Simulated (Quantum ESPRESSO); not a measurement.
pw.x input (Quantum ESPRESSO 7.5; PBE, PseudoDojo standard norm-conserving files, scalar-relativistic):

```
&CONTROL
  calculation = 'scf'
  pseudo_dir = './pseudo'
  outdir = './out'
  tprnfor = .true.
  tstress = .true.
/
&SYSTEM
  ibrav = 0
  nat = 8
  ntyp = 3
  ecutwfc = 84.0
  ecutrho = 336.0
  occupations = 'smearing'
  smearing = 'fd'
  degauss = 0.002
  nbnd = 25
/
&ELECTRONS
  conv_thr = 8e-10
/
ATOMIC_SPECIES
N 14.0070 N.upf
Al 26.9815 Al.upf
Ga 69.7230 Ga.upf
CELL_PARAMETERS angstrom
  5.043500392000   0.000000000000  -0.000202335000
  0.000000000000   3.130100114000   0.000000000000
 -0.003574227000   0.000000000000   5.417855407000
ATOMIC_POSITIONS crystal
N   0.111130593800   0.000000000000   0.666344897300
N   0.122512738700   0.500000000000   0.167209759000
N   0.625107458500   0.500000000000   0.840259665300
N   0.623172520100   0.000000000000   0.326227834700
Al   0.500213902000   0.500000000000   0.167387898000
Al   0.000954392900   0.500000000000   0.834904370900
Al   0.001049111700   0.000000000000   0.331643558800
Ga   0.499459282400   0.000000000000   0.666222016200
K_POINTS automatic
6 8 6 0 0 0
```

End of the output:

```
     total energy              =    -250.52231679 Ry
     estimated scf accuracy    <       0.00000011 Ry
     total energy              =    -250.52231682 Ry
     estimated scf accuracy    <       0.00000002 Ry
     total energy              =    -250.52231682 Ry
     estimated scf accuracy    <          3.8E-09 Ry
[...]
     the Fermi energy is    10.3443 ev
!    total energy              =    -250.52231682 Ry
     estimated scf accuracy    <          6.2E-10 Ry
     smearing contrib. (-TS)   =       0.00000000 Ry
     internal energy E=F+TS    =    -250.52231682 Ry
     The total energy is F=E-TS. E is the sum of the following terms:
     one-electron contribution =     -95.52336431 Ry
     hartree contribution      =      79.94303066 Ry
     xc contribution           =     -73.63741298 Ry
     ewald contribution        =    -161.30457020 Ry
     convergence has been achieved in  14 iterations
     Forces acting on atoms (cartesian axes, Ry/au):
     atom    1 type  1   force =    -0.00531303    0.00000000    0.00000806
     atom    2 type  1   force =     0.00011864    0.00000000   -0.00003059
     atom    3 type  1   force =     0.00378354    0.00000000    0.00568147
     atom    4 type  1   force =     0.00184706    0.00000000   -0.00527651
     atom    5 type  2   force =     0.00050242    0.00000000   -0.00039030
     atom    6 type  2   force =    -0.00062965    0.00000000    0.00006636
     atom    7 type  2   force =    -0.00024861    0.00000000   -0.00000964
     atom    8 type  3   force =    -0.00006038    0.00000000   -0.00004885
     Total force =     0.010342     Total SCF correction =     0.000037
     Computing stress (Cartesian axis) and pressure
          total   stress  (Ry/bohr**3)                   (kbar)     P=       40.15
   0.00027501   0.00000000   0.00000116           40.46        0.00        0.17
   0.00000000   0.00026994   0.00000000            0.00       39.71        0.00
   0.00000116   0.00000000   0.00027382            0.17        0.00       40.28
```
In a gapped system the printed Fermi energy is only some level inside the gap.

Spin-orbit coupling is not included.

Geometry relaxed with PBEsol.
